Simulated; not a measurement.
Method: DFT PBE, scalar-relativistic, plane waves, PAW. All cells share a 420 eV cutoff and Γ-centred k meshes spaced about 0.3 Å⁻¹ or finer (0.25 for metals, 2π included). No spin polarisation.

A search for Ti2TeAs4 relaxed 27 candidates briefly (structure types from databases with the species swapped, cells proposed by chemical analogy and random cells on Wyckoff sites, of up to 14 atoms) and refined the best few, then tested the leader with random kicks.

Formation energies are uncorrected and refer to the elements' standard structures at the same level.

Question: What is the best cell found for Ti2TeAs4?

Answer: Space group P-1 (No. 2), triclinic, a = 3.656 Å, b = 3.747 Å, c = 10.026 Å, α = 92.5°, β = 96.9°, γ = 91.0°. Ti has 8 As at 2.71–2.83 Å and 1 Te at 3.06 Å; Te is surrounded by 2 As at 2.83 Å, 2 Ti at 3.06 Å and 2 As at 3.19 Å; As on its first site has 4 As at 2.59–2.65 Å and 4 Ti at 2.71–2.76 Å; As on its second site has 4 Ti at 2.73–2.83 Å, 1 Te at 2.83 Å and 1 Te at 3.19 Å. It came from a cell built on the sites of a database cell of Ho2NiSb4 (P-4m2), after a further fall when its atoms were moved at random. Its energy over the elements is −0.36 eV/atom, and it has no gap on the mesh. Its phonons weren't computed. With its atoms moved at random it came back. 1 candidate of the short list didn't finish refining.

```cif
data_structure
_symmetry_space_group_name_H-M 'P 1'
_symmetry_Int_Tables_number 1
_cell_length_a 3.6563
_cell_length_b 3.7474
_cell_length_c 10.0258
_cell_angle_alpha 92.473
_cell_angle_beta 96.915
_cell_angle_gamma 91.044
_cell_volume 136.21
loop_
_atom_site_label
_atom_site_type_symbol
_atom_site_fract_x
_atom_site_fract_y
_atom_site_fract_z
_atom_site_occupancy
Ti1 Ti 0.32058 0.78452 0.20144 1
Ti2 Ti 0.67942 0.21548 0.79856 1
Te1 Te 0.50000 0.00000 0.50000 1
As1 As 0.24999 0.25070 0.00151 1
As2 As 0.75001 0.74930 0.99849 1
As3 As 0.14393 0.71401 0.70880 1
As4 As 0.85607 0.28599 0.29120 1
```

It is the lowest that this search found, not a proven ground state; larger cells weren't tried, and a mixture of other phases may lie lower. These runs have no spin–orbit coupling, which can matter for Te. The reference forms of As and Te are held partly by dispersion forces, which this level lacks. The runs of the search kept here took about 320 CPU minutes on Intel(R) Xeon(R) Processor @ 2.50GHz (Skylake/Cascade Lake), a shared host. Some types were kept out of the candidates beforehand, so the set may lack a known form.
